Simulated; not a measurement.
Input:

Input:
```yaml
crystal:
  lattice:
    - [2.519904688, 1.45486765, 4.6248296078]
    - [-2.519904688, 1.45486765, 4.6248296078]
    - [0.0, -2.9097352999, 4.6248296078]
  atoms:
    - { symbol: Ti, position: [0.3453873277, 0.3453873277, 0.3453873277] }
    - { symbol: Ti, position: [0.6546126723, 0.6546126723, 0.6546126723] }
    - { symbol: Ti, position: [0.1546126723, 0.1546126723, 0.1546126723] }
    - { symbol: Ti, position: [0.8453873277, 0.8453873277, 0.8453873277] }
    - { symbol: O, position: [0.5617937691, 0.9382062309, 0.25] }
    - { symbol: O, position: [0.4382062309, 0.0617937691, 0.75] }
    - { symbol: O, position: [0.25, 0.5617937691, 0.9382062309] }
    - { symbol: O, position: [0.75, 0.4382062309, 0.0617937691] }
    - { symbol: O, position: [0.9382062309, 0.25, 0.5617937691] }
    - { symbol: O, position: [0.0617937691, 0.75, 0.4382062309] }
kpoints:
  mp_grid: { grid: [10, 10, 10] }
basis: { xc_grid: 2 }
hamiltonian:
  xc: pbesol
  pseudopotentials: { kind: paw }
scf:
  occupations: { method: gaussian, width: 0.05 }
relax:
  f_tol: 0.002
  max_steps: 60
  cell: { stress_tol: 0.03 }
output: { eigenvalues: true }
```

Output (shortened):

```
Pseudopotential: Ti, paw, valence charge 12
Pseudopotential: O, paw, valence charge 6
Functional definition: PBEsol
Crystal: 10 atoms, lattice volume = 101.731 Å³
Basis set: ecut = 420 eV, 1983 PW (Γ), exchange–correlation on 80×80×80 points (8 copies of the dense FFT grid, shifted against one another)
Bands: 52, of which v1, the nominal top of the filled ones, is band 42 counted from 1 (41 counted from 0)
Symmetry: 12 space group operations
Space group: R-3c (ITA 167), of the structure as read, at distance tolerance 4.7e-5 Å
k-points: 116 of 1000
SCF iter   1: F=—  HF=-13275.432467 eV  |F-HF|=—  |Δ(HF+E_count)|=         —  Δρ=1.83e-2  dr2=2.52e-1  ethr=1.77e-3  ⟨swp⟩=5.1  Hψ=22741  notcnv=0
preconditioner: auto → LDOS
SCF iter   2: F=—  HF=-13275.442230 eV  |F-HF|=—  |Δ(HF+E_count)|=   9.76e-3  Δρ=2.09e-2  dr2=3.06e-1  ethr=3.00e-4  ⟨swp⟩=3.7  Hψ=14679  notcnv=0  defer=249
SCF iter   3: F=—  HF=-13275.362186 eV  |F-HF|=—  |Δ(HF+E_count)|=   8.00e-2  Δρ=9.55e-4  dr2=6.05e-4  ethr=3.00e-4  ⟨swp⟩=2.2  Hψ=9735  notcnv=0  defer=249
SCF iter   4: F=—  HF=-13275.362252 eV  |F-HF|=—  |Δ(HF+E_count)|=   6.59e-5  Δρ=2.49e-4  dr2=5.21e-5  ethr=7.21e-7  ⟨swp⟩=2.0  Hψ=9700  notcnv=0  defer=240
SCF iter   5: F=—  HF=-13275.362245 eV  |F-HF|=—  |Δ(HF+E_count)|=   7.17e-6  Δρ=3.81e-5  dr2=5.25e-7  ethr=6.20e-8  ⟨swp⟩=2.9  Hψ=11209  notcnv=0  defer=240
SCF iter   6: F=-13275.362246 eV  HF=-13275.362246 eV  |F-HF|=1.59e-9  |Δ(HF+E_count)|=   8.75e-7  Δρ=4.87e-6  dr2=1.36e-8  ethr=1.19e-10  ⟨swp⟩=10.9  Hψ=25084  notcnv=0
SCF 1 converged in 6 iterations: F = -13275.362246 eV  dr2 = 1.36e-8
relax step   1: F+E_penalty+E_count = -13275.36224580 eV  Δ(F+E_penalty+E_count) = +0.000e0 eV  max|allowed force component| = 6.926e-3 eV/Å  Δτ_max = 0.0000 Å  P = -0.021 GPa  Ω = 101.731 Å³  (6 SCF iters, dr2 threshold 1.00e-7 eV, accepted)
Crystal: 10 atoms, lattice volume = 101.726 Å³
iter 1 solved again at ethr=3.08e-9 eV; its pass at ethr=3.10e-3 eV (dr2=2.58e-6 eV) is discarded
SCF iter   1: F=—  HF=-13275.362288 eV  |F-HF|=—  |Δ(HF+E_count)|=         —  Δρ=7.31e-5  dr2=3.19e-6  ethr=3.08e-9  ⟨swp⟩=3.0  Hψ=30948  notcnv=0
preconditioner: auto → LDOS
SCF iter   2: F=—  HF=-13275.362287 eV  |F-HF|=—  |Δ(HF+E_count)|=   1.14e-6  Δρ=3.62e-5  dr2=8.52e-7  ethr=3.08e-9  ⟨swp⟩=2.0  Hψ=10555  notcnv=0
SCF iter   3: F=—  HF=-13275.362286 eV  |F-HF|=—  |Δ(HF+E_count)|=   3.23e-7  Δρ=6.47e-6  dr2=3.06e-8  ethr=1.01e-9  ⟨swp⟩=2.8  Hψ=11316  notcnv=0
SCF iter   4: F=-13275.362286 eV  HF=-13275.362286 eV  |F-HF|=1.01e-9  |Δ(HF+E_count)|=   7.27e-9  Δρ=1.70e-6  dr2=1.59e-9  ethr=2.87e-11  ⟨swp⟩=4.0  Hψ=19226  notcnv=0
SCF 2 converged in 4 iterations: F = -13275.362286 eV  dr2 = 1.59e-9
relax step   2: F+E_penalty+E_count = -13275.36228646 eV  Δ(F+E_penalty+E_count) = -4.066e-5 eV  max|allowed force component| = 5.619e-3 eV/Å  Δτ_max = 0.0002 Å  P = -0.007 GPa  Ω = 101.726 Å³  energy of the carried Pulay correction = +2.354e-5 eV  (4 SCF …
Crystal: 10 atoms, lattice volume = 101.726 Å³
iter 1 solved again at ethr=1.29e-9 eV; its pass at ethr=3.10e-3 eV (dr2=1.08e-6 eV) is discarded
SCF iter   1: F=—  HF=-13275.362295 eV  |F-HF|=—  |Δ(HF+E_count)|=         —  Δρ=3.36e-5  dr2=1.18e-6  ethr=1.29e-9  ⟨swp⟩=2.0  Hψ=25390  notcnv=0
preconditioner: auto → LDOS
SCF iter   2: F=—  HF=-13275.362294 eV  |F-HF|=—  |Δ(HF+E_count)|=   9.30e-7  Δρ=2.02e-5  dr2=5.07e-7  ethr=1.29e-9  ⟨swp⟩=2.0  Hψ=10350  notcnv=0
SCF iter   3: F=—  HF=-13275.362294 eV  |F-HF|=—  |Δ(HF+E_count)|=   1.99e-7  Δρ=3.33e-6  dr2=9.28e-9  ethr=6.03e-10  ⟨swp⟩=2.0  Hψ=10405  notcnv=0
SCF iter   4: F=-13275.362294 eV  HF=-13275.362294 eV  |F-HF|=4.18e-11  |Δ(HF+E_count)|=   3.61e-9  Δρ=5.90e-7  dr2=1.19e-10  ethr=2.35e-12  ⟨swp⟩=4.2  Hψ=19845  notcnv=0
SCF 3 converged in 4 iterations: F = -13275.362294 eV  dr2 = 1.19e-10
relax step   3: F+E_penalty+E_count = -13275.36229409 eV  Δ(F+E_penalty+E_count) = -7.627e-6 eV  max|allowed force component| = 2.794e-3 eV/Å  Δτ_max = 0.0002 Å  P = +0.001 GPa  Ω = 101.726 Å³  energy of the carried Pulay correction = +2.629e-5 eV  (4 SCF …
Crystal: 10 atoms, lattice volume = 101.730 Å³
iter 1 solved again at ethr=1.00e-9 eV; its pass at ethr=3.10e-3 eV (dr2=8.40e-7 eV) is discarded
SCF iter   1: F=—  HF=-13275.362276 eV  |F-HF|=—  |Δ(HF+E_count)|=         —  Δρ=3.01e-5  dr2=8.52e-7  ethr=1.00e-9  ⟨swp⟩=2.3  Hψ=25897  notcnv=0
preconditioner: auto → LDOS
SCF iter   2: F=—  HF=-13275.362275 eV  |F-HF|=—  |Δ(HF+E_count)|=   8.57e-7  Δρ=1.76e-5  dr2=4.15e-7  ethr=1.00e-9  ⟨swp⟩=2.0  Hψ=10444  notcnv=0
SCF iter   3: F=—  HF=-13275.362275 eV  |F-HF|=—  |Δ(HF+E_count)|=   1.67e-7  Δρ=2.81e-6  dr2=6.11e-9  ethr=4.94e-10  ⟨swp⟩=2.0  Hψ=10428  notcnv=0
SCF iter   4: F=-13275.362275 eV  HF=-13275.362275 eV  |F-HF|=3.64e-11  |Δ(HF+E_count)|=   2.24e-9  Δρ=5.60e-7  dr2=1.09e-10  ethr=1.00e-12  ⟨swp⟩=3.0  Hψ=23290  notcnv=0
SCF 4 converged in 4 iterations: F = -13275.362275 eV  dr2 = 1.09e-10
relax step   4: F+E_penalty+E_count = -13275.36227465 eV  Δ(F+E_penalty+E_count) = +1.944e-5 eV  max|allowed force component| = 3.983e-4 eV/Å  Δτ_max = 0.0002 Å  P = -0.006 GPa  Ω = 101.730 Å³  energy of the carried Pulay correction = +5.592e-6 eV  (4 SCF …
Crystal: 10 atoms, lattice volume = 101.730 Å³
iter 1 solved again at ethr=6.80e-9 eV; its pass at ethr=3.10e-3 eV (dr2=5.72e-6 eV) is discarded
SCF iter   1: F=—  HF=-13275.362279 eV  |F-HF|=—  |Δ(HF+E_count)|=         —  Δρ=3.08e-6  dr2=1.14e-9  ethr=6.80e-9  ⟨swp⟩=5.0  Hψ=42474  notcnv=0
preconditioner: auto → LDOS
SCF iter   2: F=—  HF=-13275.362278 eV  |F-HF|=—  |Δ(HF+E_count)|=   4.48e-7  Δρ=3.88e-7  dr2=7.98e-11  ethr=1.36e-12  ⟨swp⟩=3.8  Hψ=14074  notcnv=0
SCF iter   3: F=-13275.362278 eV  HF=-13275.362278 eV  |F-HF|=3.09e-11  |Δ(HF+E_count)|=  1.09e-11  Δρ=2.21e-7  dr2=3.41e-11  ethr=1.00e-12  ⟨swp⟩=8.2  Hψ=23611  notcnv=0
SCF 5 converged in 3 iterations: F = -13275.362278 eV  dr2 = 3.41e-11
relax step   5: F+E_penalty+E_count = -13275.36227849 eV  Δ(F+E_penalty+E_count) = -3.845e-6 eV  max|allowed force component| = 3.950e-4 eV/Å  Δτ_max = 0.0000 Å  P = -0.006 GPa  Ω = 101.730 Å³  stress off target by 1.59e-2 GPa  SCF on the basis re-selected at …
basis re-selected at this cell: Δ(F+E_penalty+E_count) = -3.845e-6 eV, ΔP = +0.000 GPa vs the last step
the relaxation is at rest under the 12 symmetry operations that the run kept from its start: a minimum is not shown …
SCF converged after 3 iterations
Stability not checked: this state was not tested for a lower state beside it, because too few of the mixer's solves of this state at the end of the SCF gave a …
Free energy (F): -13275.362278 eV
Harris-Foulkes:  -13275.362278 eV  (|F-HF|=3.09e-11)
Internal energy: -13275.356459 eV  (E = F + TS)
E sigma→0 (E₀):  -13275.359369 eV
Entropy (-TS):   -0.005820 eV (-0.582 meV/atom)
Fermi energy:    13.788250 eV
--- Per-component energies (eV) ---
  E_band       = -603.245660
  E_kinetic    = 2149.502093
  E_local      = -5134.297660  (includes V_loc(G=0)·N_el)
  E_nonlocal   = 320.072538
  E_hartree    = 2003.865880
  E_xc         = -829.626389
  E_vxc        = -1054.895436  (∫ρ·V_xc dr)
  E_paw        = -5001.681047  (= ΣΔE_a)
  E_vpaw       = -891.374462  (= ΣTr[D̂ρ^β])
  E_aug_tail   = 0.015372  (compensation charges beyond the density's cutoff)
  E_ewald      = -6783.976511
  E_core_change = 0.769265  (= ΣΔE_core)
  E_smearing   = -0.005820  (= −TS)
  E_closure    = 0.000000  (closes the sum)
  Σ components = -13275.362278   (vs F -13275.362278, Δ=0.00e0)
  [band-id]    e_kinetic+e_local+e_nonlocal+2·e_hartree+e_vxc+e_vpaw+e_augmentation_tail = -603.245795   (vs E_band -603.245660, Δ=-1.35e-4)
--- Forces (eV/Å), atoms counted from 1 ---
  atom   1  Ti     0.00000000     0.00000000    -0.00039499
  atom   2  Ti     0.00000000     0.00000000     0.00039499
  atom   3  Ti     0.00000000     0.00000000     0.00039499
  atom   4  Ti     0.00000000     0.00000000    -0.00039499
  atom   5  O      0.00021499     0.00000000     0.00000000
  atom   6  O     -0.00021499     0.00000000     0.00000000
  atom   7  O     -0.00010749     0.00018619     0.00000000
  atom   8  O      0.00010749    -0.00018619     0.00000000
  atom   9  O     -0.00010749    -0.00018619     0.00000000
  atom  10  O      0.00010749     0.00018619     0.00000000
  max |Σ_I F_I| component: 4.63e-18 eV/Å
--- Stress (GPa, compression-positive) ---
       -0.000580       0.000000       0.000000
        0.000000      -0.000580       0.000000
        0.000000       0.000000      -0.015897
  P = ⅓ Tr σ = -0.0057 GPa (-0.057 kbar)
--- Band table (eV; the first three rows and the last of 116) ---
  k-point 0: bands = ["-44.3399", "-44.2628", "-44.2573", "-44.1978", "-21.0064", "-21.0064", "-20.9859", "-20.8760", "-20.8760", "-20.7644", "-20.6574", "-20.6574", "-20.6308", "-20.6308", "-20.3447", "-20.3128", "-7.4571", "-6.3010", "-6.3010", "-5.8057", …
  k-point 1: bands = ["-44.3379", "-44.2653", "-44.2553", "-44.1994", "-21.0151", "-21.0050", "-20.9690", "-20.8835", "-20.8696", "-20.7689", "-20.6552", "-20.6534", "-20.6430", "-20.6279", "-20.3455", "-20.3142", "-7.4098", "-6.2968", "-6.2934", "-5.8357", …
  k-point 2: bands = ["-44.3321", "-44.2709", "-44.2510", "-44.2039", "-21.0171", "-21.0017", "-20.9423", "-20.9024", "-20.8530", "-20.7812", "-20.6771", "-20.6514", "-20.6412", "-20.6207", "-20.3473", "-20.3185", "-7.2739", "-6.2838", "-6.2703", "-5.9176", …
  k-point 115: bands = ["-44.3090", "-44.3090", "-44.2200", "-44.2200", "-20.9579", "-20.9579", "-20.9579", "-20.9579", "-20.8368", "-20.8368", "-20.6272", "-20.6272", "-20.6272", "-20.6272", "-20.3736", "-20.3736", "-6.6389", "-6.6389", "-6.0574", "-6.0574", …
--- Relaxed structure (4 steps of the walk, 4 accepted, 1 SCFs on fresh bases) ---
  F+E_penalty+E_count = -13275.36227849 eV   max|allowed force component| = 3.950e-4 eV/Å   (the final SCF, on the basis selected at the relaxed cell)
  cell:  # Å, volume = 101.7301 Å³
    - [2.5203605880231454, 1.4551308639667468, 4.623100866840291]
    - [-2.5203605880231454, 1.4551308639667468, 4.623100866840291]
    - [0.0, -2.9102617278835123, 4.6231008668560225]
  atoms:
    - { symbol: Ti, position: [0.34537721997123316, 0.34537721997123316, 0.3453772199712331] }
    - { symbol: Ti, position: [0.6546227800287665, 0.6546227800287665, 0.6546227800287666] }
    - { symbol: Ti, position: [0.1546227800287667, 0.1546227800287667, 0.1546227800287667] }
    - { symbol: Ti, position: [0.8453772199712332, 0.8453772199712332, 0.8453772199712332] }
    - { symbol: O, position: [0.5617089311971766, 0.9382910688028228, 0.2499999999999999] }
    - { symbol: O, position: [0.438291068802823, 0.06170893119717691, 0.7499999999999998] }
    - { symbol: O, position: [0.24999999999999994, 0.5617089311971768, 0.9382910688028228] }
    - { symbol: O, position: [0.7499999999999998, 0.43829106880282287, 0.06170893119717685] }
    - { symbol: O, position: [0.938291068802823, 0.25000000000000006, 0.5617089311971769] }
    - { symbol: O, position: [0.061708931197176964, 0.75, 0.438291068802823] }
```

Cost: around 2.7 core-minutes (rough) on shared cores.

The first step of the workflow began from a Materials Project structure, measured or hypothetical; the Crystallography Open Database files this formula in space group No. 167, but the cells were not matched. Whether it is the stable phase at ambient conditions was not checked. The cell was relaxed with PBEsol under the symmetry of its start; whether a distortion lowers the energy is not shown. No spin polarisation was allowed.

Potentials: the later of the program's two PAW sets.

The program is a plane-wave DFT code.
